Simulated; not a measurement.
# Ca2AlPd2: reading a single point

```
Pd Al Ca
1.0
     0.02141    5.81106    0.01238
     5.01157   -2.88694   -0.00240
     1.67988   -0.00999   -7.59234
Pd Al Ca
4 2 4
Cartesian
  1.3643 0.8595 -0.1411
  4.5141 -2.0747 -3.9079
  5.3308 2.2733 -7.5601
  2.0419 5.1279 -3.9546
  6.1347 -2.1303 -5.6817
  5.2493 2.1887 -1.8690
  4.7048 0.5649 -4.9319
  3.0850 3.6016 -6.4126
  2.0216 2.3819 -2.6056
  3.9122 -0.7130 -1.1811
```

The numbers come from plane-wave PAW DFT: PBE, no spin polarisation, 420 eV, 4×4×3 Γ-centred k points, fermi-dirac occupations (width 0.1 eV). Nothing was relaxed.

Question: Which atom feels the largest force, and which way?

Answer: The largest is on Al5: 1.41 eV/Å, components (1.01, -0.06, -0.98). It makes 176° with the line to a nearest neighbour, Pd2 at 2.40 Å, pointing away from it.

Question: Which element gives electrons and which takes them?

Answer: Bader charges in e: Ca +1.28, Al +0.47 to +0.83, Pd -1.73 to -1.45. In the mean Ca gives up most and Pd takes most.

Question: Metal or insulator?

Answer: It is a metal, with about 3 states/eV a cell as the mean within 0.25 eV of the Fermi level.

Question: What does the stress say?

Answer: The pressure is 1.0 GPa (compression positive), so with the atoms held at these fractions the cell would first expand; the forces are large, so a full relaxation may end otherwise.

Origin: a strained cell with displaced atoms, so it need not be a known compound. Caveats: the k mesh is coarse if the cell is a metal.

Cost: the run behind this (10 atoms in its input) took 2.2 min of wall time on 2 threads (processor not recorded). The program was a development build.
